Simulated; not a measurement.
Data sheet: SiC (DFT)

SiC:
```xyz
2
Lattice="0.0000 2.0140 2.0140 2.0140 0.0000 2.0140 2.0140 2.0140 0.0000" Properties=species:S:1:pos:R:3 pbc="T T T"
Si     0.0000     0.0000     0.0000
C      2.0140     2.0140     2.0140
```

Space group Fm-3m (No. 225), rock salt; conventional cell a = b = c = 4.0280 Å, α = β = γ = 90.00°.

Method: r²SCAN (plane waves, PAW). Structure relaxed to zero pressure with the same functional. Other levels are named where they apply.

Cell and energy:

- Volume per atom: 8.17 Å³
- Density: 4.08 g/cm³
- Formation energy from the elements (no fitted shifts): 0.52 eV/atom

Electronic structure:

Electronic character: metallic (no gap)
Density of states at the Fermi level: 0.12 states/eV per atom (mean over ±0.08 eV)

Mechanics:

* **Bulk modulus (Birch–Murnaghan fit)**: 266 GPa
* **Pressure derivative B′**: 4.5
* **Elastic constants (relaxed ions, GPa)**: C11 = 439, C12 = 177, C44 = 385
* **Mechanical stability**: stable (all eigenvalues of C positive)
* **Hill bulk and shear moduli**: 264 and 250 GPa
* **Young's modulus**: 570 GPa
* **Poisson's ratio**: 0.14
* **Debye temperature from the elastic constants**: 1270 K

This is a known high-pressure phase of the composition, computed here at zero pressure and temperature. The r²SCAN relaxation started from a monoclinic (C2/m) tenorite-type cell and ended in cubic rock salt; whether another distortion lowers the energy is not shown. The volume moved by -27 % from the start of the relaxation. Its formation energy is positive at this level, so at zero pressure this phase is not stable against the elements. As this level gives no gap, shear constants depend on the k-mesh and smearing (Fermi–Dirac, 0.1 eV here). The references are the lowest solids computed at this level, not always the standard phases.

Potentials: the later of the program's two PAW sets.
